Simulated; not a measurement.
The relaxed structure here is a generated cell of Se: the first start was made by placing the elements on the sites of a structure type, and the end was not matched to a known phase here, so it may be hypothetical. Known forms of Se include space group No. 152.

The end point of a relaxation of Se. Calculation: r2SCAN (plane waves to 500 eV, PAW, scalar-relativistic).

```
CELL_PARAMETERS angstrom
      2.81342     0.00000     0.00000
      0.00000     2.81342     0.00000
      0.00000     0.00000     2.81342
ATOMIC_POSITIONS crystal
  Se 0.50000 0.50000 0.50000
```

### Question
Find the space group and the Wyckoff positions (tolerance 0.01 Å).

### Answer
Space group Pm-3m (No. 221); a = 2.813 Å, b = 2.813 Å, c = 2.813 Å, α = 90.00°, β = 90.00°, γ = 90.00°

| atom | site | symmetry | x | y | z |
|---|---|---|---|---|---|
| Se | 1b | m-3m | 0.5000 | 0.5000 | 0.5000 |

This is the AFLOW prototype A_cP1_221_a (A_h).

### Question
Give the shortest distances between elements (the closest pairs, up to four, under 3.6 Å).

### Answer
Se–Se 2.81 Å.

- Volume per atom: 22.27 Å³
- Band gap: zero (metallic)
- Density of states at the Fermi level: about 0.42 states/eV/atom (0.05 eV Fermi–Dirac broadening, 16×16×16 k-mesh)

No spin polarisation in the result.

The run could not lose the symmetry of its start, so the end can be a saddle point.
